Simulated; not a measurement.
SiS2 (rutile, space group No. 136) under volume change, r²SCAN (plane waves, PAW), shape and atoms relaxed at each volume. The k-mesh is 5×5×8 and occupations were held fixed as in an insulator. The small gaps at the three smallest volumes may be due to the mesh: bands can cross between its points, so these rows don't show that the compressed crystal stays gapped or that its gap reopens.

| V (Å³/atom) | E − E(relaxed) (meV/atom) | P (GPa) | gap on the k-mesh (eV) |
|---|---|---|---|
| 16.160 | 29.9 | 7.19 | 0.19 |
| 16.693 | 11.7 | 3.97 | 0.11 |
| 17.225 | [?] | [?] | 0.10 |
| 17.758 | 0.0 | 0.00 | 0.32 |
| 18.291 | 1.9 | -1.08 | 0.58 |
| 18.823 | 6.7 | -1.71 | 0.87 |
| 19.356 | [?] | [?] | [?] |

Fill in the missing entries.


- 17.225, E − E(relaxed) (meV/atom): 2.6
- 17.225, P (GPa): 1.65
- 19.356, E − E(relaxed) (meV/atom): 13.1
- 19.356, P (GPa): -2.09
- 19.356, gap on the k-mesh (eV): 1.14

What does a third-order Birch–Murnaghan fit give for V₀, B₀ and B′?

V₀ = 17.76 Å³/atom, B₀ = 44.4 GPa, B′ = 12.5.

Space group P4_2/mnm (rutile). The cell is a constructed one: a structure type filled with these elements; neither database checked (COD, Materials Project) lists it. COD files the formula under space group No. 72, 122, so this cell is another polymorph or a model. Its standing as an ambient phase is unchecked. Symmetry was held in the r²SCAN relaxation; whether a distortion lowers the energy is not shown.

Potentials: the later of the program's two PAW sets.
